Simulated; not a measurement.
Unnamed-code input:

Unnamed-code input:
```yaml
crystal:
  lattice:
    - [1.4932386487, -4.5808160998, 0.0]
    - [1.4932386487, 4.5808160998, 0.0]
    - [0.0, 0.0, 4.1207896021]
  atoms:
    - { symbol: Al, position: [0.5927466977, 0.4072533023, 0.25] }
    - { symbol: Ru, position: [0.8637410407, 0.1362589593, 0.25] }
    - { symbol: Al, position: [0.4072533023, 0.5927466977, 0.75] }
    - { symbol: Ru, position: [0.1362589593, 0.8637410407, 0.75] }
kpoints:
  mp_grid: { grid: [14, 14, 10] }
basis: { xc_grid: 2 }
hamiltonian:
  xc: pbe
  pseudopotentials: { paw: { folder: ./paw }, kind: paw }
scf:
  occupations: { method: gaussian, width: 0.1 }
relax:
  f_tol: 0.01
  max_steps: 60
  cell: { stress_tol: 0.015 }
output: { eigenvalues: true }
```

Output (shortened):

```
Relaxation: its limit of steps is 60 (relax.max_steps)
Pseudopotentials: kind: paw
Pseudopotential: Al, paw, valence charge 3
Pseudopotential: Ru, paw, valence charge 16
Functional definition: PBE
Crystal: 4 atoms, lattice volume = 56.374 Å³
Basis set: ecut = 420 eV, 1103 PW (Γ), exchange–correlation on 72×72×60 points (8 copies of the dense FFT grid, shifted against one another)
Bands: 23, of which v1, the nominal top of the filled ones, is band 19 counted from 1 (18 counted from 0)
Symmetry: 8 space group operations
Space group: Cmcm (ITA 63), of the structure as read, at distance tolerance 3.8e-5 Å
k-points: 342 of 1960
Initial density: superposition of atomic densities (chi_scale 0.1, normalization cell, long waves kept (reshape's long-wave potential 0.00 eV rms))
Initial wavefunctions: pseudopotential atomic-orbital guess
Eigensolver: davidson
Functional: x = pbe(κ = 0.804, μ = 0.2195149727645171), c = pbe(β = 0.06672455060314922)
all-band conjugate gradients solve this SCF's bands
SCF 1 converged in 8 iterations: F = -12834.217494 eV  dr2 = 2.67e-9
relax step   1: F+E_penalty+E_count = -12834.21749383 eV  Δ(F+E_penalty+E_count) = +0.000e0 eV  max|allowed force component| = 6.680e-3 eV/Å  Δτ_max = 0.0000 Å  P = -0.006 GPa  Ω = 56.374 Å³  (8 SCF iters, dr2 threshold 1.00e-7 eV, accepted)
density extrapolation: transplant  |δρ|_rms = 5.052e-2 e/Å³  SAD shift = 2.328e-3 e/Å³
Crystal: 4 atoms, lattice volume = 56.374 Å³
Basis set: ecut = 420 eV, 1095 PW (Γ), exchange–correlation on 72×72×60 points (8 copies of the dense FFT grid, shifted against one another)
Initial density: handed on by an earlier stage of this run
Initial wavefunctions: those handed on with the density
SCF 2 converged in 6 iterations: F = -12834.217506 eV  dr2 = 4.16e-12
relax step   2: F+E_penalty+E_count = -12834.21750552 eV  Δ(F+E_penalty+E_count) = -1.169e-5 eV  max|allowed force component| = 1.922e-3 eV/Å  Δτ_max = 0.0009 Å  P = +0.007 GPa  Ω = 56.374 Å³  energy of the carried Pulay correction = +1.238e-6 eV  (6 SCF …
density extrapolation: transplant  |δρ|_rms = 5.051e-2 e/Å³  SAD shift = 2.201e-4 e/Å³
Crystal: 4 atoms, lattice volume = 56.377 Å³
SCF 3 converged in 6 iterations: F = -12834.217503 eV  dr2 = 1.20e-13
relax step   3: F+E_penalty+E_count = -12834.21750346 eV  Δ(F+E_penalty+E_count) = +2.055e-6 eV  max|allowed force component| = 7.600e-4 eV/Å  Δτ_max = 0.0001 Å  P = -0.002 GPa  Ω = 56.377 Å³  energy of the carried Pulay correction = -1.383e-6 eV  (6 SCF …
Crystal: 4 atoms, lattice volume = 56.377 Å³
Initial wavefunctions: pseudopotential atomic-orbital guess (no wavefunctions were taken with the density)
SCF 4 converged in 11 iterations: F = -12834.217506 eV  dr2 = 6.99e-18
relax step   4: F+E_penalty+E_count = -12834.21750585 eV  Δ(F+E_penalty+E_count) = -2.394e-6 eV  max|allowed force component| = 7.555e-4 eV/Å  Δτ_max = 0.0000 Å  P = -0.002 GPa  Ω = 56.377 Å³  stress off target by 4.96e-3 GPa  SCF on the basis re-selected at …
SCF converged after 11 iterations
Stability not checked: this state was not tested for a lower state beside it, because too few of the mixer's solves of this state at the end of the SCF gave a …
Free energy (F): -12834.217506 eV
Harris-Foulkes:  -12834.217506 eV  (|F-HF|=3.64e-12)
Internal energy: -12834.199335 eV  (E = F + TS)
E sigma→0 (E₀):  -12834.208420 eV
Entropy (-TS):   -0.018171 eV (-4.543 meV/atom)
Fermi energy:    15.142497 eV
--- Per-component energies (eV) ---
  E_band       = -281.879534
  E_kinetic    = 973.492817
  E_local      = -3711.023783  (includes V_loc(G=0)·N_el)
  E_nonlocal   = 852.332843
  E_hartree    = 1339.587414
  E_xc         = -417.218209
  E_vxc        = -490.555093  (∫ρ·V_xc dr)
  E_paw        = -7945.951680  (= ΣΔE_a)
  E_vpaw       = -585.302496  (= ΣTr[D̂ρ^β])
  E_aug_tail   = 0.001350  (compensation charges beyond the density's cutoff)
  E_ewald      = -3925.420088
  E_smearing   = -0.018171  (= −TS)
  E_closure    = 0.000000  (closes the sum)
  Σ components = -12834.217506   (vs F -12834.217506, Δ=0.00e0)
--- Forces (eV/Å), atoms counted from 1 ---
  atom   1  Al     0.00000000    -0.00071709     0.00000000
  atom   2  Ru     0.00000000     0.00075554     0.00000000
  atom   3  Al     0.00000000     0.00071709     0.00000000
  atom   4  Ru     0.00000000    -0.00075554     0.00000000
  max |Σ_I F_I| component: 2.78e-17 eV/Å
--- Stress (GPa, compression-positive) ---
       -0.004962       0.000000       0.000000
        0.000000       0.001035       0.000000
        0.000000       0.000000      -0.002673
  P = ⅓ Tr σ = -0.0022 GPa (-0.022 kbar)
  The stress holds the Pulay correction. Without it, at fixed plane waves, as pw.x and ABINIT print it: P = -0.1092 GPa
  The stress includes an estimate of the error left by incomplete SCF convergence (largest component 0.0000 GPa).
--- Band table (eV; the first three rows and the last of 342) ---
  k-point 0: bands = ["-56.8590", "-56.8460", "-26.9586", "-26.9372", "-26.8592", "-26.8580", "-26.7901", "-26.7784", "5.5434", "9.2046", "11.5369", "11.6677", "12.1939", "13.1178", "14.3061", "14.4220", "14.4271", "14.5745", "14.5756", "14.6586", "15.4126", …
  k-point 1: bands = ["-56.8587", "-56.8463", "-26.9561", "-26.9359", "-26.8616", "-26.8605", "-26.7898", "-26.7787", "5.6417", "9.2362", "11.3951", "11.7347", "12.1957", "13.0081", "14.1121", "14.2341", "14.3078", "14.5854", "14.6272", "14.8327", "15.6118", …
  k-point 2: bands = ["-56.8577", "-56.8472", "-26.9491", "-26.9319", "-26.8685", "-26.8676", "-26.7890", "-26.7795", "5.9319", "9.2607", "11.1392", "11.8183", "12.1695", "12.7829", "13.8835", "13.9040", "14.0592", "14.4034", "14.8674", "15.0529", "16.0737", …
  k-point 341: bands = ["-56.8523", "-56.8523", "-26.9628", "-26.9628", "-26.8510", "-26.8510", "-26.7842", "-26.7842", "8.6106", "8.6106", "10.3692", "10.3692", "12.2931", "12.2931", "13.4597", "13.4597", "14.2240", "14.2240", "14.5997", "14.5997", …
  band table: 23 of 23 bands, residual norms ≤ 1.0e-3 eV
--- Relaxed structure (3 steps of the walk, 3 accepted, 1 SCFs on fresh bases) ---
  F+E_penalty+E_count = -12834.21750585 eV   max|allowed force component| = 7.555e-4 eV/Å   (the final SCF, on the basis selected at the relaxed cell)
to start a new deck from the relaxed geometry:
  cell:  # Å, volume = 56.3768 Å³
    - [1.4932153303682834, -4.580780918368271, 0.0]
    - [1.4932153303682834, 4.580780918368271, 0.0]
    - [0.0, 0.0, 4.121051901207302]
  atoms:
    - { symbol: Al, position: [0.5928505074954752, 0.4071494925045248, 0.25] }
    - { symbol: Ru, position: [0.8638442671204889, 0.13615573287951127, 0.25] }
    - { symbol: Al, position: [0.4071494925045248, 0.5928505074954752, 0.7499999999999999] }
    - { symbol: Ru, position: [0.13615573287951127, 0.8638442671204889, 0.7499999999999999] }
```

Cost: very roughly 80 core-seconds on shared cores.

The start of the workflow was typed in or built on a structure type; neither database checked (COD, Materials Project) lists it. COD files the formula under space group No. 221. Its standing as an ambient phase is unchecked. Symmetry was held in the PBE relaxation; its stability against distortions is not shown here. No spin polarisation was allowed. Scalar-relativistic: spin–orbit coupling is off unless named, which matters more the heavier the elements.

Potentials: the earlier of the program's two PAW sets.

The unnamed code is a plane-wave DFT program.
